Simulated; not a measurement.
The relaxed structure here is a generated cell of IrO2: the first start was made by placing the elements on the sites of a structure type, and the end was not matched to a known phase here, so it may be hypothetical. Known forms of IrO2 include space group No. 136.

The end point of a relaxation of IrO2. Space group Pbcn (No. 60). Calculation: PBE (plane waves to 420 eV, PAW, scalar-relativistic).

```cif
data_Ir4O8
_chemical_formula_sum 'Ir4 O8'
_space_group_name_H-M_alt 'Pbcn'
_space_group_IT_number 60
_space_group_name_Hall '-P 2n 2ab'
_cell_length_a 4.33234
_cell_length_b 5.64488
_cell_length_c 5.28828
_cell_angle_alpha 90.000
_cell_angle_beta 90.000
_cell_angle_gamma 90.000
loop_
_space_group_symop_operation_xyz
  'x, y, z'
  '-x, -y, -z'
  '-x+1/2, -y+1/2, z+1/2'
  'x+1/2, y+1/2, -z+1/2'
  'x+1/2, -y+1/2, -z'
  '-x+1/2, y+1/2, z'
  '-x, y, -z+1/2'
  'x, -y, z+1/2'
loop_
_atom_site_label
_atom_site_type_symbol
_atom_site_symmetry_multiplicity
_atom_site_Wyckoff_symbol
_atom_site_fract_x
_atom_site_fract_y
_atom_site_fract_z
_atom_site_occupancy
Ir1 Ir 4 c 0.00000 0.14189 0.75000 1
O1 O 8 d 0.23737 0.11339 0.08037 1
```

| Item | Result |
|---|---|
| Volume per atom | 10.78 Å³ |
| Band gap | zero (metallic) |
| Density of states at the Fermi level | about 0.77 states/eV/atom (0.05 eV Fermi–Dirac broadening, 9×7×7 k-mesh) |
| Shortest distances | Ir–O 1.98 Å; O–O 2.57 Å; Ir–Ir 3.09 Å |
| k-mesh | 9×7×7 |

Band energies at high-symmetry points (eV from the Fermi level; labels of this space group; no spin-orbit coupling), from −5 eV up to 3.2 eV:

```csv
point,energies
Γ,-4.70 -4.50 -3.89 -3.50 -3.37 -3.05 -2.99 -2.66 -2.32 -2.25 -2.09 -2.00 -1.91 -1.79 -1.44 -1.10 -0.13 -0.01 0.46 0.70 1.21 2.34 2.38 2.68
X,-4.79 -4.79 -4.57 -4.57 -3.31 -3.31 -3.26 -3.26 -1.48 -1.48 -1.40 -1.40 -0.88 -0.88 -0.74 -0.74 -0.34 -0.34 -0.27 -0.27 2.50 2.50 2.57 2.57
S,-4.94 -4.94 -4.83 -4.83 -4.11 -4.11 -3.81 -3.81 -3.14 -3.14 -1.95 -1.95 -1.81 -1.81 -1.41 -1.41 -1.19 -1.19 0.03 0.03 0.25 0.25 1.75 1.75 2.77 2.77
Y,-4.95 -4.95 -4.78 -4.78 -4.74 -4.74 -3.90 -3.90 -2.85 -2.85 -2.12 -2.12 -1.50 -1.50 -1.17 -1.17 -0.41 -0.41 -0.36 -0.36 0.32 0.32 2.15 2.15 2.92 2.92
Z,-4.87 -4.87 -4.53 -4.53 -3.96 -3.96 -3.76 -3.76 -3.20 -3.20 -2.25 -2.25 -2.24 -2.24 -1.23 -1.23 -0.78 -0.78 -0.23 -0.23 0.66 0.66 1.28 1.28 2.51 2.51
U,-4.51 -4.51 -4.51 -4.51 -3.15 -3.15 -3.15 -3.15 -1.59 -1.59 -1.59 -1.59 -0.81 -0.81 -0.81 -0.81 -0.20 -0.20 -0.20 -0.20 2.54 2.54 2.54 2.54
R,-4.91 -4.91 -4.91 -4.91 -4.44 -4.44 -4.44 -4.44 -3.49 -3.49 -3.49 -3.49 -1.82 -1.82 -1.82 -1.82 -1.32 -1.32 -1.32 -1.32 0.00 0.00 0.00 0.00 2.14 2.14 2.14 2.14
T,-3.36 -3.36 -3.36 -3.36 -1.61 -1.61 -1.61 -1.61 -0.58 -0.58 -0.58 -0.58 0.04 0.04 0.04 0.04 2.34 2.34 2.34 2.34
```

No spin polarisation in the result. The d or f electrons are treated with no Hubbard U.

The run could not lose the symmetry of its start, so the end can be a saddle point.
